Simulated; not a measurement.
# Stress against strain in Ca

```xyz
1
Lattice="0.0000 2.7942 2.7942 2.7942 0.0000 2.7942 2.7942 2.7942 0.0000" Properties=species:S:1:pos:R:3 pbc="T T T"
Ca    0.0000    0.0000    0.0000
```

Conventional cell: a = 5.588 Å, b = 5.588 Å, c = 5.588 Å, α = 90.00°, β = 90.00°, γ = 90.00°. Ca (atom 1) is surrounded by 12 Ca at 3.95 Å.

The structure is an experimental refinement, used without relaxation.

These are results of an electronic-structure code, DFT, PBEsol, all-electron LAPW, scalar-relativistic, not measurements.

Numerical set-up: a Γ-centred 11×11×11 k mesh, Fermi–Dirac smearing of 0.05 eV, basis error target 1 meV/atom, no spin polarisation.

The strain is applied along the Cartesian axes of the cell as listed (the other components stay zero). Fractional coordinates are held (clamped ions).

σ is the change of stress from the unstrained cell, whose pressure is -1.16 GPa (positive in compression); in σ tension is positive, so slopes are stress–strain coefficients at that pressure. In a metal the k mesh adds noise.

Only quantities that a quadratic follows smoothly over the whole series are listed; rougher ones are left out.

```tsv
εzz	σzz (GPa)	σxx (GPa)
-0.0200	-0.39	-0.25
0.0000	0.00	0.00
0.0100	0.19	0.11
0.0200	0.37	0.22
```

(1) Fit the series and read off the stiffness at zero strain.

(2) One run, at εzz = -0.0100, is withheld. Predict its row.

Answers

(1) Least-squares fits y = p0 + p1 x + p2 x² to the rows give σzz (GPa): p1 = 19, p2 = -27; σxx (GPa): p1 = 11.7, p2 = -34. So C11 = 19 GPa and C12 = 12 GPa, which gives B = (C11 + 2 C12)/3 = 14 GPa.

(2) The fits give -0.19, -0.12; the run gave -0.19, -0.12.

Time and hardware: 5 timed runs behind this took 2.4 to 3.3 s of wall time each (median 3.3 s), on one thread of Arm Neoverse V2. Launch command: `dft run input.yaml --threads 1 --pin off --max-ram 3072MiB --backend cpu --events-out ev --progress --plain --runs-dir out`. The hosts were shared with other jobs. The program was a development build.
